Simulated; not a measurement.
A comparison from first-principles data. Bulk modulus and its pressure derivative give the pressure that a small compression needs; a soft, simple solid makes a sensitive pressure gauge, a stiff one a good anvil or seat.

The reference row is NaCl. Hydrostatic compression by 5 % of the volume (V₀/V = 1.0526), no change of phase.

Computed with a plane-wave PAW program. B₀, B₀′: r²SCAN, Birch–Murnaghan fit of energy against volume; volume per atom: r²SCAN, relaxed cell.

Model phases, started by placing the elements on a structure type or from a typed cell, with no claim that they are known: NbP (P-6m2, hP2). Runs started from generated or typed cells of the structure named: NaCl. Not checked to be the ambient phase: Mg3Ir (P6₃/mmc, hP8); SiC2N4 (Pn-3m, cP14). In this SiC2N4 cell symmetry holds the Si–N=C=N–Si bridges straight, so its modulus is that of the constrained framework; bridges free to bend would make it softer. Spin–orbit coupling is left out unless named.

Model: linear estimate = B₀ × compression; P = (B₀/B₀′)[(V₀/V)^B₀′ − 1]; modulus under load = B₀ + B₀′P; relative pressure = P/P_ref.

| crystal | B₀ (GPa) | B₀′ | V (Å³/atom) | linear estimate (GPa) | Murnaghan pressure (GPa) | modulus there (GPa) | pressure (relative) |
|---|---|---|---|---|---|---|---|
| NaCl (rock salt), reference | 27.5 | 4.7 | 22.04 | 1.4 | 1.594 | 35.0 | 1.00 |
| NbC (rock salt) | 311 | 4.2 | 11.25 | 16 | 17.79 | 386 | 11.2 |
| Mg3Ir (P6₃/mmc, hP8) | 82.7 | 4.1 | 18.40 | 4.1 | 6.841 | 111 | 4.3 |
| SiC2N4 (Pn-3m, cP14) | 111 | 3.9 | 20.93 | 5.6 | 6.299 | 136 | 4.0 |
| NbP (P-6m2, hP2) | 187 | 4.1 | 16.02 | 9.4 | 10.67 | 231 | 6.7 |

**Question.** A slip was made in one value of «Murnaghan pressure (GPa)» and carried on. Locate it and redo the row.

**Answer.** The row of Mg3Ir (P6₃/mmc, hP8) shows 6.841. From its own inputs, P = (82.7/4.1) × (1.0526^4.1 − 1) = 4.718 GPa. Carried on: modulus there: 82.7 + 4.1 × 4.718 = 102 GPa; relative pressure: 4.718/1.594 = 3.0. The other rows agree with the rules.

With the correction: In order of relative pressure, highest first: NbC (11.2 ± 0.57), NbP (P-6m2, hP2) (6.7 ± 0.34), SiC2N4 (Pn-3m, cP14) (4.0 ± 0.20), Mg3Ir (P6₃/mmc, hP8) (3.0 ± 0.15), NaCl (1.00 ± 0.051). The ± follows from allowances picked for this note (B₀ 5 %, B₀′ 0.4), carried to first order and added in quadrature, each row's own inputs moving alone; ≈ joins neighbours closer than their two ± added in quadrature.

B₀′ is the least certain number of such a fit, often by half a unit. Where several phases of a formula are at hand, those over 0.1 eV/atom above the lowest were not drawn (by r²SCAN where it compared them, else by the largest value; a layered or molecular lowest phase counts only with a dispersion term); other phases could lie lower still. The rows are a sample and no shortlist: familiar crystals first, some related and some not, whatever their agreement with measurement; tables with many equal figures were not kept. Limits of the draw: no layered crystals, B₀′ of 2 to 8; no unfamiliar magnets, and cubic perovskites only if shown or known to be stable. As a rule kept out of such tables: 4f compounds, open-shell compounds run without a Hubbard term, cells found unstable in the tests at hand, cells close to a higher symmetry, and runs set to a pressure or over 12 % in volume from the crystal's fullest run.
